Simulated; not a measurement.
TlC (Fm-3m), clamped-ion strain scan

Level of theory: DFT PBE, scalar-relativistic, plane waves, PAW. Cutoff 420 eV, Γ-centred 16×16×16 k-points, Gaussian smearing of 0.15 eV. Spin–orbit coupling is left out, which can shift energies with elements as heavy as these. No spin polarisation. Energies are free energies at this smearing, counted from the undisturbed cell; pressure is positive in compression.

The starting cell (as given, not relaxed at this level; it stands at 0.1 GPa, and it needn't be the usual structure):

```
Tl C
1.0
     0.00000    2.51626    2.51626
     2.51626    0.00000    2.51626
     2.51626    2.51626    0.00000
Tl C
1 1
Direct
  0.00000 0.00000 0.00000
  0.50000 0.50000 0.50000
```

The cell is strained by ε times the Voigt pattern (0, 0, 0, 1, 0, 0) (xx, yy, zz, yz, xz, xy; engineering shear) with fractional coordinates fixed. The cell is metallic on the mesh throughout.

| ε | ΔE (meV/atom) |
| --- | --- |
| -0.1500 | 41.5 |
| -0.0750 | 10.4 |
| 0.0000 | 0.0 |
| 0.0375 | 2.6 |
| 0.1125 | 23.5 |

(1) Predict the pressure (GPa) at each point.

Answers

(1)
```tsv
ε	pressure (GPa)
-0.1500	1.1
-0.0750	0.3
0.0000	0.1
0.0375	0.1
0.1125	0.7
```

Time and hardware: 5 of the runs behind this (PBE single point; inputs of 2 atoms) took 3.3 to 13 s of wall time each (median 11 s), on one thread (processor not recorded). Launch command: `dft run input.yaml --threads 1 --pin off --max-ram 1228MiB --backend cpu --events-out ev --progress --plain --runs-dir out`. The program was a development build.
